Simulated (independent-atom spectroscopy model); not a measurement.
## X-ray reflectivity of C / Zr / SrTiO₃ / TaN / Al₂O₃

Model calculation of the specular X-ray reflectivity by Parratt recursion with Névot-Croce roughness and Henke factors; no beam divergence or background; θ is the grazing angle of incidence, not 2θ. Photon energy 8047.8 eV; layers from the top.

```
 layer  density (g/cm³)  thickness (nm)  roughness of its top (nm)
     C             2.02            35.7                       0.79
    Zr             6.04            4.58                       0.18
SrTiO₃              4.7              24                       0.69
   TaN            12.91            9.57                       0.69
 Al₂O₃             3.95       substrate                       0.78
```

(θ (°), log₁₀ R): (0.060, 0.00), (0.070, 0.00), (0.080, 0.00), (0.090, 0.00), (0.100, 0.00), (0.110, 0.00), (0.120, 0.00), (0.130, 0.00), (0.140, 0.00), (0.150, 0.00), (0.160, 0.00), (0.170, 0.00), (0.180, 0.00), (0.190, 0.00), (0.200, -0.01), (0.210, -0.01), (0.220, -0.03), (0.230, -0.11), (0.240, -0.07), (0.250, -0.05), (0.260, -0.05), (0.270, -0.07), (0.280, -0.13), (0.290, -0.21), (0.300, -0.26), (0.310, -0.31), (0.320, -0.62), (0.330, -1.40), (0.340, -0.38), (0.350, -0.27), (0.360, -0.32), (0.370, -0.45), (0.380, -0.55), (0.390, -0.64), (0.400, -0.80), (0.410, -0.77), (0.420, -0.52), (0.430, -0.39), (0.440, -0.37), (0.450, -0.44), (0.460, -0.58), (0.470, -0.75), (0.480, -0.86), (0.490, -0.97), (0.500, -1.10), (0.510, -1.15), (0.520, -1.02), (0.530, -0.89), (0.540, -0.87), (0.550, -0.95), (0.560, -1.15), (0.570, -1.47), (0.580, -1.86), (0.590, -2.22), (0.600, -2.66), (0.610, -3.87), (0.620, -3.02), (0.630, -2.42), (0.640, -2.23), (0.650, -2.24)

The reflectivity stays below one half from 0.36° on. Away from its ends the grid shows 5 minima deeper than 0.02 in log₁₀ R, and log₁₀ R is -2.2 at 0.65°.
